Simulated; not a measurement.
RaS in the rocksalt structure

Computed with an electronic-structure code (plane waves, PAW, 600 eV cutoff): HSE06, scalar-relativistic, no spin polarisation, Γ-centred 4×4×4 mesh, 0.05 eV Gaussian smearing. The datasets are the program's generated set soft_2.

```
Ra S
1.0
     0.00000    3.29993    3.29993
     3.29993    0.00000    3.29993
     3.29993    3.29993    0.00000
Ra S
1 1
Direct
  0.50000 0.50000 0.50000
  0.00000 0.00000 0.00000
```

The start was a prototype's sites filled with these elements, not a measured cell.

Task: Which orbitals make up the states within about 0.6 eV of the valence edge?

Result: S 3p 97 % (shares among the projected shells); the gap is 3.32 eV. The projected shells catch only 0 % of the states at the conduction edge, which lie mostly on empty orbitals that aren't projected.

Density of states (tetrahedra, averaged over 0.5 eV; states/eV per cell of 2 atoms; energy in eV from the Fermi level; projections on Löwdin-orthogonalised atomic orbitals, summed over sites):

```
    E  total  S 3p  Ra 7s  Ra 6p  S 3s  Ra 6s
-3.60    0.0   0.0    0.0    0.0   0.0    0.0
-3.10    1.9   1.5    0.3    0.0   0.0    0.0
-2.60    2.7   2.4    0.2    0.1   0.0    0.0
-2.10    6.9   6.4    0.0    0.2   0.0    0.0
-1.60    0.4   0.4    0.0    0.0   0.0    0.0
-1.10    0.0   0.0    0.0    0.0   0.0    0.0
-0.60    0.0   0.0    0.0    0.0   0.0    0.0
-0.10    0.0   0.0    0.0    0.0   0.0    0.0
 0.40    0.0   0.0    0.0    0.0   0.0    0.0
 0.90    0.0   0.0    0.0    0.0   0.0    0.0
 1.40    0.0   0.0    0.0    0.0   0.0    0.0
 1.90    0.0   0.0    0.0    0.0   0.0    0.0
 2.40    0.4   0.0    0.0    0.0   0.0    0.0
 2.90    1.1   0.0    0.0    0.0   0.0    0.0
 3.40    1.8   0.0    0.0    0.0   0.0    0.0
```

Formal charges Ra²⁺, S²⁻ balance and leave closed shells on every ion, so a band insulator is expected, and the gap is 3.32 eV.

These numbers lack spin–orbit coupling.

Time and hardware: the HSE06 single point behind this (2 atoms in its input) needed 8.3 min of wall time on 4 threads (processor not recorded). The program was a development build.
